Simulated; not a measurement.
Compressing ScPd

Computed with DFT PBEsol, scalar-relativistic, plane waves, PAW. Run with 420 eV cutoff, 12×12×12 k-mesh, Gaussian smearing of 0.10 eV, no spin polarisation.

The relaxed crystal:

```
Sc Pd
1.0
     3.26786    0.00000    0.00000
     0.00000    3.26786    0.00000
     0.00000    0.00000    3.26786
Sc Pd
1 1
Direct
  0.50000 0.50000 0.50000
  0.00000 0.00000 0.00000
```

Cell and atoms are relaxed at each pressure within the symmetry of the start, at zero temperature, so transitions that lower the symmetry aren't seen. The k-mesh given is that at zero pressure and may differ at others. a, b and c are the lengths of the cell vectors above. ΔH is E + PV over the energy at zero pressure.

| P (GPa) | V (Å³/atom) | V/V0 | a (Å) | b (Å) | c (Å) | ΔH (eV/atom) |
| --- | --- | --- | --- | --- | --- | --- |
| -2 | 17.74 | 1.017 | 3.286 | 3.286 | 3.286 | -0.220 |
| 0 | 17.45 | 1.000 | 3.268 | 3.268 | 3.268 | 0.000 |
| 2 | 17.18 | 0.985 | 3.251 | 3.251 | 3.251 | 0.216 |
| 5 | 16.81 | 0.964 | 3.228 | 3.228 | 3.228 | 0.534 |
| 10 | 16.28 | 0.933 | 3.193 | 3.193 | 3.193 | 1.051 |
| 20 | 15.42 | 0.884 | 3.136 | 3.136 | 3.136 | 2.039 |
| 40 | 14.17 | 0.812 | 3.049 | 3.049 | 3.049 | 3.873 |

Cost: 7 of the runs behind this (inputs of 2 atoms) took 6.6 to 17 s of wall time each (median 12 s), on 1 to 2 threads of Arm Neoverse V1 or Arm Neoverse V2. Among them: PBEsol cell relaxation, 6.6 s on 2 threads. The hosts were shared, and the program was a development build.
